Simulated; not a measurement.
NbNF2 in space group P4/mmm (No. 123; Nb on 1a, N on 1b, F on 2f) at seven volumes, DFT-PBEsol with PAW potentials, shape and atoms relaxed at each. One row is withheld.

```csv
V (Å³/atom),P (GPa)
14.595,15.23
15.076,9.31
15.558,4.27
16.039,0.00
16.520,-3.62
17.001,-6.69
17.482,?
```

Task: Fit the shown pressures and predict the withheld one.

Result: Third-order Birch–Murnaghan: P = (3/2)B₀(x^(7/2) − x^(5/2))[1 + (3/4)(B′ − 4)(x − 1)] with x = (V₀/V)^(2/3). Least squares on the six rows gives V₀ = 16.040 Å³/atom, B₀ = 130.8 GPa, B′ = 4.44. At V = 17.482, x = 0.9442 and P = -9.31 GPa. The run itself gave -9.26 GPa.

The start of the workflow was typed in or built on a structure type; neither database checked (COD, Materials Project) lists it. Its standing as an ambient phase is unchecked. Symmetry was held in the PBEsol relaxation; its stability against distortions is not shown here. The runs were spin-polarised: a small moment, at most about 0.1 μB, sits mainly on N at the five larger volumes and is gone at the two smallest. With one formula unit per cell, antiferromagnetic order between neighbouring cells was not within reach.

Potentials: the earlier of the program's two PAW sets. The files were generated under PBE; for other functionals the program regenerates the frozen cores, and for LDA and PBEsol the local potential too.
